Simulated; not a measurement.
Mo:
```xyz
1
Lattice="-1.5647 1.5647 1.5647 1.5647 -1.5647 1.5647 1.5647 1.5647 -1.5647" Properties=species:S:1:pos:R:3 pbc="T T T"
Mo     0.0000     0.0000     0.0000
```

Relaxed with PBEsol. Special points in fractions of this cell's reciprocal vectors: Γ (0.000, 0.000, 0.000); H (0.500, -0.500, 0.500); N (0.000, 0.000, 0.500); P (0.250, 0.250, 0.250).

Problem. List the band energies nearest the Fermi level at these points for DFT-PBEsol with spin–orbit coupling with PAW potentials.

Solution. In eV from the Fermi level; about four levels below and three above (degenerate sets whole), none deeper than 8.9 eV; … stands for higher levels left out; points with the same levels are listed once.

```json
[
 {"k": "Γ", "below": "-1.60 -1.60 -1.60 -1.60 -1.46 -1.46", "above": "…"},
 {"k": "H", "below": "-5.77 -5.77 -5.77 -5.77", "above": "3.91 3.91 3.91 3.91"},
 {"k": "N", "below": "-5.62 -5.62 -3.66 -3.66", "above": "1.51 1.51 1.58 1.58"},
 {"k": "P", "below": "-2.78 -2.78 -2.78 -2.78", "above": "2.36 2.36 2.36 2.36"}
]
```

Space group Im-3m (bcc (W type)). The PBEsol relaxation kept the symmetry of its start. No spin polarisation was allowed.

Potentials: the earlier of the program's two PAW sets. The files were generated under PBE; for other functionals the program regenerates the frozen cores, and for LDA and PBEsol the local potential too.
